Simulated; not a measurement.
CaSnF₄ (P4/mmm) from a database of computed structures, relaxed with r2SCAN+rVV10, was run in a plane-wave code under altered settings. All numbers are computed, without spin polarisation but where a row says otherwise.

```
CELL_PARAMETERS angstrom
3.93716 0.00000 0.00000
0.00000 3.93716 0.00000
0.00000 0.00000 5.68887
ATOMIC_POSITIONS crystal
Ca 0.00000 0.00000 0.50000
Sn 0.50000 0.50000 0.00000
F 0.50000 0.00000 0.26585
F 0.50000 0.00000 0.73415
F 0.00000 0.50000 0.73415
F 0.00000 0.50000 0.26585
```

The base run's other keys:
```yaml
kpoints:
  mp_grid: { grid: [4, 4, 2] }
hamiltonian:
  xc: hse06
scf:
  occupations: { method: fixed }
  n_extra_bands: 5
```

It takes 16 iterations with 1739 plane waves at 420 eV and 12 k points, and leaves a mean stress of +2.41 GPa. The gap over this mesh is 4.533 eV. It ran on 4 threads of Intel(R) Xeon(R) Processor @ 2.70GHz, on a shared host.

Outcomes, with energy and stress as changes against the base:
```csv
setting,outcome,ΔF (meV/atom),Δ mean stress (GPa),gap on the mesh (eV),iterations,wall time
"PBE hybrid, exx coeff 0.1, omega 0.5 1/Å",converged,–,+1.2,3.661,10,18 s
basis.xc_grid: 3,converged,0.0,0.0,4.533,16,20 s
```
A dash marks a value that wasn't obtained or can't be compared. Stress is positive in compression. The base took 21 s. The base's mesh is coarse for a hybrid, so its own values aren't converged.

- PBE hybrid, exx coeff 0.1, omega 0.5 1/Å. That is 10 % exact exchange, screened with ω = 0.5 1/Å, against HSE06's 25 % screened at 0.208 1/Å. The mean stress moves by +1.2 GPa and the gap on the mesh by -0.872 eV (to 3.661). Totals of different functionals aren't comparable.

Within 1 meV an atom, 0.1 GPa and 0.005 eV of the base stay: basis.xc_grid: 3.

No spin-orbit coupling is included; it can move band edges with weight on the heavy atoms by tenths of an eV.

The stress of a hybrid is loosely converged in these runs.

The meshes of the hybrids are coarse, so their gaps aren't converged to the digits shown.
